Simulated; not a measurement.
Input:

Input:
```yaml
crystal:
  lattice:
    - [2.5204601496, 0.0, 0.0]
    - [-1.2602300748, 2.1827825188, 0.0]
    - [0.0, 0.0, 12.4289107024]
  atoms:
    - { symbol: C, position: [0.6666666667, 0.3333333333, 0.3549108038] }
    - { symbol: C, position: [0.3333333333, 0.6666666667, 0.6450891962] }
    - { symbol: C, position: [0.3333333333, 0.6666666667, 0.8549108038] }
    - { symbol: C, position: [0.6666666667, 0.3333333333, 0.1450891962] }
    - { symbol: C, position: [0.6666666667, 0.3333333333, 0.0207662207] }
    - { symbol: C, position: [0.3333333333, 0.6666666667, 0.9792337793] }
    - { symbol: C, position: [0.3333333333, 0.6666666667, 0.5207662207] }
    - { symbol: C, position: [0.6666666667, 0.3333333333, 0.4792337793] }
    - { symbol: C, position: [0.0, 0.0, 0.6868578319] }
    - { symbol: C, position: [0.0, 0.0, 0.3131421681] }
    - { symbol: C, position: [0.0, 0.0, 0.1868578319] }
    - { symbol: C, position: [0.0, 0.0, 0.8131421681] }
kpoints:
  mp_grid: { grid: [12, 12, 3] }
  band_path:
    path:
      - [[0.0, 0.0, 0.0], [0.5, 0.0, 0.0], [0.3333333333, 0.3333333333, 0.0], [0.0, 0.0, 0.0], [0.0, 0.0, 0.5], [0.5, 0.0, 0.5], [0.3333333333, 0.3333333333, 0.5], [0.0, 0.0, 0.5]]  # Γ-M-K-Γ-A-L-H-A
      - [[0.5, 0.0, 0.5], [0.5, 0.0, 0.0]]  # L-M
      - [[0.3333333333, 0.3333333333, 0.5], [0.3333333333, 0.3333333333, 0.0]]  # H-K
      - [VBM, CBM]
    npoints: 12
basis: { xc_grid: 2 }
hamiltonian:
  xc: pbe
  pseudopotentials: { kind: paw }
scf:
  n_extra_bands: 24
  convergence: { dr2_threshold: 0.0000000001 }
  occupations: { method: fixed }
checkpoint: { write: static.run }
output:
  forces: true
  stress: true
  eigenvalues: true
  cutoff_correction: 700 eV
  dos:
    e_range: [-15.0, 12.0]
    de: 0.05
    nscf_kmesh: { grid: [19, 19, 4] }
    projected: { site_lists: { cell: [C] } }
```

Output (shortened):

```
Pseudopotential: C, paw, valence charge 4
Functional definition: PBE
Crystal: 12 atoms, lattice volume = 68.379 Å³
Basis set: ecut = 420 eV, 1355 PW (Γ), exchange–correlation on 36×36×180 points (8 copies of the dense FFT grid, shifted against one another)
Bands: 48, of which v1, the nominal top of the filled ones, is band 24 counted from 1 (23 counted from 0)
Symmetry: 24 space group operations
Space group: P63/mmc (ITA 194), of the structure as read, at distance tolerance 4.1e-5 Å
k-points: 38 of 432
SCF iter   1: F=—  HF=-3009.624605 eV  |F-HF|=—  |Δ(HF+E_count)|=         —  Δρ=2.89e-3  dr2=3.69e-3  ethr=1.77e-3  ⟨swp⟩=4.7  Hψ=6607  notcnv=0  defer=823
preconditioner: auto → none
SCF iter   2: F=—  HF=-3009.624231 eV  |F-HF|=—  |Δ(HF+E_count)|=   3.74e-4  Δρ=1.58e-3  dr2=1.37e-3  ethr=7.69e-6  ⟨swp⟩=2.3  Hψ=2896  notcnv=0  defer=836
SCF iter   3: F=—  HF=-3009.624225 eV  |F-HF|=—  |Δ(HF+E_count)|=   5.13e-6  Δρ=7.71e-4  dr2=3.19e-4  ethr=2.85e-6  ⟨swp⟩=2.2  Hψ=1864  notcnv=0  defer=836
SCF iter   4: F=—  HF=-3009.624271 eV  |F-HF|=—  |Δ(HF+E_count)|=   4.56e-5  Δρ=3.32e-4  dr2=4.01e-5  ethr=6.65e-7  ⟨swp⟩=2.1  Hψ=1529  notcnv=0  defer=677
SCF iter   5: F=—  HF=-3009.624271 eV  |F-HF|=—  |Δ(HF+E_count)|=   3.30e-7  Δρ=7.14e-5  dr2=1.35e-6  ethr=8.35e-8  ⟨swp⟩=2.3  Hψ=1864  notcnv=0  defer=666
SCF iter   6: F=—  HF=-3009.624275 eV  |F-HF|=—  |Δ(HF+E_count)|=   3.71e-6  Δρ=1.40e-5  dr2=7.71e-8  ethr=2.81e-9  ⟨swp⟩=2.1  Hψ=1992  notcnv=0  defer=666
SCF iter   7: F=—  HF=-3009.624275 eV  |F-HF|=—  |Δ(HF+E_count)|=   2.83e-8  Δρ=2.06e-6  dr2=2.07e-9  ethr=1.61e-10  ⟨swp⟩=2.0  Hψ=2038  notcnv=0  defer=666
SCF iter   8: F=—  HF=-3009.624275 eV  |F-HF|=—  |Δ(HF+E_count)|=   1.11e-9  Δρ=5.29e-7  dr2=1.16e-10  ethr=4.30e-12  ⟨swp⟩=2.0  Hψ=2070  notcnv=0  defer=666
SCF iter   9: F=-3009.624275 eV  HF=-3009.624275 eV  |F-HF|=2.27e-12  |Δ(HF+E_count)|=  6.59e-11  Δρ=5.58e-8  dr2=8.88e-13  ethr=1.00e-12  ⟨swp⟩=10.6  Hψ=9656  notcnv=0
SCF 1 converged in 9 iterations: F = -3009.624275 eV  dr2 = 8.88e-13
NSCF: frozen V_eff on 28 k-points
NSCF: frozen V_eff on 28 k-points
NSCF: frozen V_eff on 28 k-points
NSCF: frozen V_eff on 12 k-points
NSCF: frozen V_eff on 12 k-points
NSCF: frozen V_eff on 6 k-points
NSCF: frozen V_eff on 12 k-points
NSCF: frozen V_eff on 12 k-points
NSCF: frozen V_eff on 6 k-points
NSCF: frozen V_eff on 9 k-points
NSCF: frozen V_eff on 9 k-points
NSCF: frozen V_eff on 3 k-points
NSCF: frozen V_eff on 124 k-points
NSCF: frozen V_eff on 120 k-points
SCF converged after 9 iterations
Free energy (F): -3009.624275 eV
Harris-Foulkes:  -3009.624275 eV  (|F-HF|=2.27e-12)
Internal energy: -3009.624275 eV  (E = F + TS)
E sigma→0 (E₀):  -3009.624275 eV
Estimated correction to a cutoff of 700 eV: -0.045821 eV
Fermi energy:    13.319040 eV
--- Per-component energies (eV) ---
  E_band       = 205.488250
  E_kinetic    = 1105.219982
  E_local      = -738.411342  (includes V_loc(G=0)·N_el)
  E_nonlocal   = 319.652754
  E_hartree    = 161.943676
  E_xc         = -584.134919
  E_vxc        = -725.150750  (∫ρ·V_xc dr)
  E_paw        = -1190.465351  (= ΣΔE_a)
  E_vpaw       = -79.709854  (= ΣTr[D̂ρ^β])
  E_aug_tail   = 0.000108  (compensation charges beyond the density's cutoff)
  E_ewald      = -2083.429183
  E_smearing   =  0.000000  (= −TS)
  E_closure    = 0.000000  (closes the sum)
  Σ components = -3009.624275   (vs F -3009.624275, Δ=0.00e0)
  [band-id]    e_kinetic+e_local+e_nonlocal+2·e_hartree+e_vxc+e_vpaw+e_augmentation_tail = 205.488248   (vs E_band 205.488250, Δ=-1.71e-6)
--- Forces (eV/Å), atoms counted from 1 ---
  atom   1  C      0.00000000     0.00000000    -0.00094565
  atom   2  C      0.00000000     0.00000000     0.00094565
  atom   3  C      0.00000000     0.00000000    -0.00094565
  atom   4  C      0.00000000     0.00000000     0.00094565
  atom   5  C      0.00000000     0.00000000     0.00019069
  atom   6  C      0.00000000     0.00000000    -0.00019069
  atom   7  C      0.00000000     0.00000000     0.00019069
  atom   8  C      0.00000000     0.00000000    -0.00019069
  atom   9  C      0.00000000     0.00000000    -0.00050258
  atom  10  C      0.00000000     0.00000000     0.00050258
  atom  11  C      0.00000000     0.00000000    -0.00050258
  atom  12  C      0.00000000     0.00000000     0.00050258
  max |Σ_I F_I| component: 4.16e-17 eV/Å
--- Stress (GPa, compression-positive) ---
        0.007336       0.000000       0.000000
        0.000000       0.007336       0.000000
        0.000000       0.000000       0.012282
  P = ⅓ Tr σ = 0.0090 GPa (0.090 kbar)
--- Band table (eV; the first three rows and the last of 38) ---
  k-point 0: bands = ["-8.1941", "-7.4744", "-7.3969", "-5.2441", "-5.1824", "-2.5133", "-0.1023", "3.8055", "3.8814", "9.4234", "9.4460", "10.4349", "10.4349", "10.9241", "10.9241", "10.9735", "10.9735", "12.2443", "12.2443", "12.3436", "12.3436", "13.1724", …
  k-point 1: bands = ["-8.1097", "-7.8573", "-6.8496", "-6.1067", "-4.1947", "-3.1382", "0.6633", "2.1388", "5.6692", "7.5558", "10.4932", "10.4932", "10.6658", "10.6658", "11.1893", "11.3298", "11.3298", "11.7873", "11.7873", "12.5874", "12.7889", "12.7889", …
  k-point 2: bands = ["-8.0232", "-7.3044", "-7.2274", "-5.0788", "-5.0178", "-2.3612", "0.0552", "3.9286", "4.0043", "9.4193", "9.4413", "9.5783", "10.0542", "10.1141", "10.1461", "10.5970", "10.6099", "11.4857", "11.6056", "11.9855", "12.0471", "12.6069", …
  k-point 37: bands = ["-0.9874", "-0.9874", "-0.6549", "-0.5855", "-0.5127", "-0.5127", "1.5204", "1.5204", "1.6673", "2.0311", "2.4834", "2.4834", "3.8817", "3.8817", "4.2704", "4.9725", "5.2207", "5.2207", "7.4132", "7.4132", "7.7628", "8.3382", "8.5653", …
```

Cost: very roughly 50 core-seconds on shared cores.

Space group P6_3/mmc. The first step of the workflow began from a Materials Project structure, measured or hypothetical. Its sites differ from those of the usual phase in this space group: another stacking or structure type. The cell was relaxed with PBE under the symmetry of its start; its stability against distortions is not shown here.

Potentials: the later of the program's two PAW sets.

The program is a plane-wave DFT code.
